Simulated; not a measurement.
ZnSnP2:
```
CELL_PARAMETERS angstrom
     -2.82523     2.82523     5.66290
      2.82523    -2.82523     5.66290
      2.82523     2.82523    -5.66290
ATOMIC_POSITIONS crystal
  Zn 0.75000 0.25000 0.50000
  Zn 0.00000 0.00000 0.00000
  Sn 0.25000 0.75000 0.50000
  Sn 0.50000 0.50000 0.00000
  P  0.10325 0.12500 0.47825
  P  0.64675 0.62500 0.52175
  P  0.37500 0.89675 0.02175
  P  0.87500 0.35325 0.97825
```

Relaxed with r²SCAN. Independent-particle spectrum: no excitons, no local fields, no scissors shift; 0.1 eV broadening; ε₁ of the summed bands alone.

Task: Tabulate the dielectric function from r²SCAN in a plane-wave PAW code.

Result: 

```tsv
E (eV)	ε₁ xx	ε₂ xx	ε₁ zz	ε₂ zz
0.0	10.81	0.00	10.65	0.00
0.4	10.94	0.00	10.78	0.00
0.8	11.38	0.00	11.20	0.00
1.2	12.52	0.09	12.29	0.08
1.6	13.57	1.23	13.35	1.15
2.0	15.40	2.31	15.18	2.16
2.4	17.55	7.85	17.07	8.01
2.8	10.56	9.64	11.65	8.67
3.2	11.03	8.63	10.89	9.11
3.6	12.53	9.61	13.80	10.22
4.0	12.63	14.12	11.20	15.12
4.4	7.74	17.71	4.30	18.49
4.8	0.78	19.17	1.76	14.18
5.2	-4.13	13.98	-1.81	13.87
5.6	-4.39	11.79	-2.49	11.41
6.0	-5.06	8.60	-5.19	9.50
6.4	-4.59	7.09	-4.20	7.29
6.8	-4.45	6.00	-4.19	6.56
7.2	-4.46	4.79	-4.61	5.16
7.6	-3.96	3.84	-4.21	3.83
8.0	-3.33	2.96	-3.24	2.89
8.4	-2.68	2.57	-2.54	2.75
8.8	-2.49	2.40	-2.54	2.51
9.2	-2.30	2.05	-2.37	1.95
9.6	-1.97	1.82	-1.81	1.78
10.0	-1.97	1.76	-1.82	1.86
10.4	-1.81	1.31	-1.79	1.52
10.8	-1.52	1.15	-1.61	1.26
11.2	-1.39	1.02	-1.47	1.08
11.6	-1.24	0.89	-1.27	0.95
12.0	-1.06	0.75	-1.12	0.80
```

Task: From ε at 1.8 eV (xx: 14.26 + 1.65i), find n, k, the normal reflectivity and the absorption coefficient.

Result: n = 3.78, k = 0.218, R = 34 %, α = 2kE/ħc = 40000 cm⁻¹.

With all bands, ε∞ without local fields is 10.9 (xx = yy), 10.7 (zz).

Space group I-42d (chalcopyrite). The cell was relaxed with r²SCAN under the symmetry of its start. Scalar-relativistic: spin–orbit coupling is off unless named, which matters more the heavier the elements.

Potentials: the later of the program's two PAW sets.
